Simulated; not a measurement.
The relaxed structure here is a generated cell of NbP: the first start was made by placing the elements on the sites of a structure type, and the end was not matched to a known phase here, so it may be hypothetical.

One stationary structure of NbP. Space group Pm-3m (No. 221), CsCl type. Computed with PBE (plane waves to 420 eV, PAW, scalar-relativistic).

```xyz
2
Lattice="3.1099 0.0000 0.0000 0.0000 3.1099 0.0000 0.0000 0.0000 3.1099" Properties=species:S:1:pos:R:3 pbc="T T T"
Nb     0.0000     0.0000     0.0000
P      1.5550     1.5550     1.5550
```

```json
{
  "volume_per_atom": "15.04 Å³",
  "band_gap": "no gap (metallic)",
  "Density of states at the Fermi level": "about 0.45 states/eV/atom (0.05 eV Fermi–Dirac broadening, 15×15×15 k-mesh)",
  "shortest_distances": "Nb–P 2.69 Å; P–P 3.11 Å; Nb–Nb 3.11 Å",
  "k-mesh": "15×15×15"
}
```

Band energies at high-symmetry points (eV from the Fermi level; labels of this space group; no spin-orbit coupling), from −5 eV up to 1.6 eV:

```tsv
point	energies
Γ	-3.23 -3.23 0.11 0.11 0.11
X	-2.40 -2.40 -2.04
M	-4.49 -4.49 -2.67 -0.17 -0.17
R	–
```

No spin polarisation in the result.

The run could not lose the symmetry of its start: the end is stationary, and may be a saddle point rather than a minimum.

All atoms sit on sites fixed by symmetry, so only the cell could relax.
